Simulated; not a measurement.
Relaxed-ion elastic tensor of YOF in space group P4/nmm (No. 129; Y on 2c, O on 2b, F on 2a) in GPa (Voigt order), plane-wave PAW PBEsol; density 5.23 g/cm³, 13.12 Å³ per atom.

```
      1     2     3     4     5    6
-  ----  ----  ----  ----  ----  ---
1   208   144  64.8   0.0   0.0  0.0
2   144   208  64.8   0.0   0.0  0.0
3  64.8  64.8   252   0.0   0.0  0.0
4   0.0   0.0   0.0  34.6   0.0  0.0
5   0.0   0.0   0.0   0.0  34.6  0.0
6   0.0   0.0   0.0   0.0   0.0  115
```

**Question.** Is the crystal mechanically stable?

**Answer.** Yes: the smallest eigenvalue of C is 34.6 GPa.

**Question.** Work out the Voigt, Reuss and Hill averages.

**Answer.** K_V = 135, K_R = 134, K_H = 135; G_V = 63.0, G_R = 46.4, G_H = 54.7 GPa.

**Question.** Give Young's modulus, Poisson's ratio, Pugh's ratio and the universal anisotropy index.

**Answer.** E = 9KG/(3K + G) = 145 GPa; ν = 0.32; K/G = 2.46 (ductile by the Pugh limit of 1.75); A_U = 5G_V/G_R + K_V/K_R − 6 = 1.80.

**Question.** Estimate the sound speeds and the Debye temperature.

**Answer.** v_l = √((K + 4G/3)/ρ) = 6300 m/s, v_t = √(G/ρ) = 3240 m/s, mean 3620 m/s; Θ = (h/k)(3n/4πV)^(1/3) v_m = 457 K.

**Question.** How much does each axis shrink under pressure?

**Answer.** Linear compressibilities β_i = Σ_j S_ij (j = 1 to 3): x 2.3, y 2.3, z 2.8 per TPa.

The workflow started from a Materials Project entry (that database holds measured and hypothetical structures alike); the Crystallography Open Database copy checked does not list it. COD files the formula under space group No. 166, so this cell is another polymorph or a model. Whether it is the stable phase at ambient conditions was not checked. The PBEsol relaxation kept the symmetry of its start; its stability against distortions is not shown here. The run is not spin-polarised.

Potentials: the later of the program's two PAW sets.
